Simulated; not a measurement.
Here is the system:

BaTiO₃:
```
CELL_PARAMETERS angstrom
      3.94994     0.00000     0.00000
      0.00000     3.94994     0.00000
      0.00000     0.00000     4.13864
ATOMIC_POSITIONS crystal
  Ba 0.50000 0.50000 0.58863
  Ti 0.00000 0.00000 0.10712
  O  0.00000 0.50000 0.06176
  O  0.50000 0.00000 0.06176
  O  0.00000 0.00000 0.54073
```

This is the HSE06-relaxed structure.

Task: All from plane-wave PAW HSE06, unless another level is named. Estimate the band gap.

Result: 3.37 eV (indirect).

Task: What about the smallest direct gap on the standard path?

Result: 3.89 eV.

Task: What about the valence-band maximum?

Result: at A.

Task: What about the conduction-band minimum?

Result: at Γ.

Space group P4mm. Symmetry was held in the HSE06 relaxation. The run is not spin-polarised. The hybrid was solved on a coarse mesh, the path and, where they were found, the r²SCAN edge points; its band edges are the extreme levels among these. Scalar-relativistic: spin–orbit coupling is off unless named, which matters more the heavier the elements.

Potentials: the earlier of the program's two PAW sets. The files were generated under PBE; for other functionals the program regenerates the frozen cores, and for LDA and PBEsol the local potential too.
